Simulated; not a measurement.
One crystal and one scan (scan of one atom of the cell) at two levels, PBE-D3(BJ) (plane waves to 420 eV, PAW, scalar-relativistic) and r2SCAN+rVV10 (plane waves to 500 eV, PAW, scalar-relativistic), each from its own relaxed cell and on its own mesh.

The crystal is TaS2 (CdI2 type); one S atom of a 3-atom cell moves by s along Cartesian [110], with its periodic images.

Energies are smeared free energies. Spin-orbit coupling is left out, though Ta is heavy. TaS2 is run without spin polarisation. TaS2 was relaxed with its symmetry unable to fall. (PBE-D3(BJ)) Left out: 2 of 11 points, with atoms too close for the PAW data. (r2SCAN+rVV10) Left out: 2 of 11 points, with atoms too close for the PAW data. With partly filled bands, energies and forces of such displacements shift with the k mesh and the smearing. Both scans cover s from -0.444 to 0.740 Å.

```
quantity                                                          run 1  run 2
----------------------------------------------------------------  -----  -----
Lattice constant a (Å)                                            3.366  3.329
Lattice constant c (Å)                                            5.954  5.785
Relaxed volume (Å³/atom)                                          19.48  18.51
Energy at s = 0.740 Å (meV/cell)                                   1251   1232
Force along the line at s = -0.444 Å (eV/Å)                       3.791  3.759
Force constant k = d²E/ds² at s = 0 (finite differences) (eV/Å²)   6.44   6.47
```

**Question.** Which run is which level?

**Answer.** Run 2 is PBE-D3(BJ), run 1 is r2SCAN+rVV10. PBE-D3(BJ) gives the lower value for: lattice constant a; lattice constant c; relaxed volume; energy at s = 0.740 Å. They agree on: force along the line at s = -0.444 Å (within 1.5 %); force constant k = d²E/ds² at s = 0 (within 1.5 %). Both give the same symmetry of the curve: not even: the negative side lies higher at ±0.444 Å.

(A displaced cell: forces are minus the slopes of the energy, force constants its curvatures, and phonons follow from these.)
